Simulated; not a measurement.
Input:

ZrAg:
```xyz
2
Lattice="0.0000 2.8179 2.8179 2.8179 0.0000 2.8179 2.8179 2.8179 0.0000" Properties=species:S:1:pos:R:3 pbc="T T T"
Ag     0.0000     0.0000     0.0000
Zr     2.8179     2.8179     2.8179
```

This is the r²SCAN-relaxed structure.

Problem. All from DFT-r²SCAN with PAW potentials, unless another level is named. Estimate the density of states at the Fermi level.

Solution. 1.4 states/eV per atom (mean over ±0.08 eV).

Problem. Next, the formation energy from the elements (no fitted shifts)?

Solution. 0.48 eV/atom.

Space group Fm-3m (rock salt). The start of the workflow was typed in or built on a structure type; neither database checked (COD, Materials Project) lists it. COD files the formula under space group No. 129. Whether it is the stable phase at ambient conditions was not checked. The r²SCAN relaxation kept the symmetry of its start. At this level the phase is mechanically unstable. No spin polarisation was allowed. Its formation energy is positive at this level, so the phase is also unstable against decomposition into the elements. The references are the lowest solids computed at this level, not always the standard phases. Spin–orbit coupling is left out wherever it is not named.

Potentials: the earlier of the program's two PAW sets. The files were generated under PBE; for other functionals the program regenerates the frozen cores, and for LDA and PBEsol the local potential too.
